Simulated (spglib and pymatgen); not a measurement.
# TiO$_{2}$: a form to analyse

An unreduced description of a crystal follows.

```cif
data_O8Ti4
_chemical_formula_sum 'O8 Ti4'
_space_group_name_H-M_alt 'P 1'
_space_group_IT_number 1
_cell_length_a 6.69033
_cell_length_b 4.54535
_cell_length_c 8.67333
_cell_angle_alpha 121.605
_cell_angle_beta 86.601
_cell_angle_gamma 47.204
loop_
_space_group_symop_operation_xyz
  'x, y, z'
loop_
_atom_site_label
_atom_site_type_symbol
_atom_site_fract_x
_atom_site_fract_y
_atom_site_fract_z
_atom_site_occupancy
O1 O 0.40818 0.69460 0.69126 1
O2 O 0.57088 0.53190 0.19126 1
O3 O 0.17162 0.71062 0.42782 1
O4 O 0.67162 0.66772 0.92782 1
O5 O 0.90818 0.73750 0.19126 1
O6 O 0.33432 0.54792 0.92782 1
O7 O 0.83432 0.50502 0.42782 1
O8 O 0.07088 0.57480 0.69126 1
Ti1 Ti 0.94826 0.21724 0.98253 1
Ti2 Ti 0.29424 0.52528 0.13655 1
Ti3 Ti 0.79424 0.02528 0.63655 1
Ti4 Ti 0.44826 0.71724 0.48253 1
```

Problem. Determine the space group and list the independent atoms.

Solution. Orthorhombic, point group mmm, Pearson symbol oP12; the primitive cell holds 12 atoms. Sites, in one of the equivalent choices of origin:

Space group Pbcn (No. 60); a = 4.5454 Å, b = 5.5196 Å, c = 4.9092 Å, α = β = γ = 90.00°

```tsv
atom	site	symmetry	x	y	z
Ti	4c	.2.	0.0000	0.1730	0.7500
O	8d	1	0.2286	0.1183	0.4186
```

Coordinates from mp-1439 of the Materials Project (computed, not measured). Analysis: spglib and pymatgen, 0.01 Å.
